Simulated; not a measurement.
Relaxed-ion elastic tensor of TaMo (rock salt, Fm-3m) in GPa (Voigt order), the unnamed program at the r²SCAN level (PAW); density 12.27 g/cm³, 18.73 Å³ per atom.

```json
[
 {"": "1", "1": "442", "2": "41.2", "3": "41.2", "4": "0.0", "5": "0.0", "6": "0.0"},
 {"": "2", "1": "41.2", "2": "442", "3": "41.2", "4": "0.0", "5": "0.0", "6": "0.0"},
 {"": "3", "1": "41.2", "2": "41.2", "3": "442", "4": "0.0", "5": "0.0", "6": "0.0"},
 {"": "4", "1": "0.0", "2": "0.0", "3": "0.0", "4": "-119", "5": "0.0", "6": "0.0"},
 {"": "5", "1": "0.0", "2": "0.0", "3": "0.0", "4": "0.0", "5": "-119", "6": "0.0"},
 {"": "6", "1": "0.0", "2": "0.0", "3": "0.0", "4": "0.0", "5": "0.0", "6": "-119"}
]
```

### Question
Is the crystal mechanically stable?

### Answer
No: the smallest eigenvalue of C is -119 GPa.

The start of the workflow was typed in or built on a structure type; neither database checked (COD, Materials Project) lists it. The cell is hypothetical. Symmetry was held in the r²SCAN relaxation. At this level the phase is mechanically unstable. No spin polarisation was allowed. Its formation energy is also positive at this level. With a negative shear constant, the cell is not even metastable: a small shear lowers its energy. As this level gives no gap, shear constants depend on the k-mesh and smearing (Fermi–Dirac, 0.1 eV here). Scalar-relativistic: spin–orbit coupling is off unless named, which matters more the heavier the elements.

Potentials: the earlier of the program's two PAW sets. The files were generated under PBE; for other functionals the program regenerates the frozen cores, and for LDA and PBEsol the local potential too.
